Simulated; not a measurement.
hypothetical BeS (space group P6_422)

```xyz
6
Lattice="3.4519 0.0000 0.0000 -1.7260 2.9895 0.0000 0.0000 0.0000 7.8117" Properties=species:S:1:pos:R:3 pbc="T T T"
Be    -0.8630     1.4947     2.6039
Be     0.8630     1.4947     5.2078
Be     1.7260     0.0000     0.0000
S     -0.8630     1.4947     6.5097
S      0.8630     1.4947     1.3019
S      1.7260     0.0000     3.9058
```

Grid over V/V₀ and (c/a)/(c/a)₀, subscript 0 meaning the relaxed cell; the conventional c axis lies along z; no internal relaxation.

All values below come from PBE (plane waves to 420 eV, PAW, scalar-relativistic). k mesh 11×11×5 (Γ-centred), Fermi-Dirac smearing 0.05 eV. Compression counts positive. BeS was placed on the given prototype; in this space group it isn't among the measured cells at hand, so it is a hypothetical phase, unless it forms under other conditions; the measured ambient cells at hand have space group No. 216. BeS was relaxed with its symmetry unable to fall. The relaxation of BeS began in P3_121 and ended in this group.

At one point of the scan the stress tensor (GPa) is:

```
    2.0      0.0      0.0
    0.0      2.0      0.0
    0.0      0.0     -4.3
```

Which point is it?
A. V/V₀ = 1.020, (c/a)/(c/a)₀ = 1.080
B. V/V₀ = 1.000, (c/a)/(c/a)₀ = 1.080
C. V/V₀ = 1.000, (c/a)/(c/a)₀ = 1.040
D. V/V₀ = 0.960, (c/a)/(c/a)₀ = 1.040

C, V/V₀ = 1.000, (c/a)/(c/a)₀ = 1.040

(Under strain, the slope of the energy per volume gives the stress and its curvature an elastic modulus.)
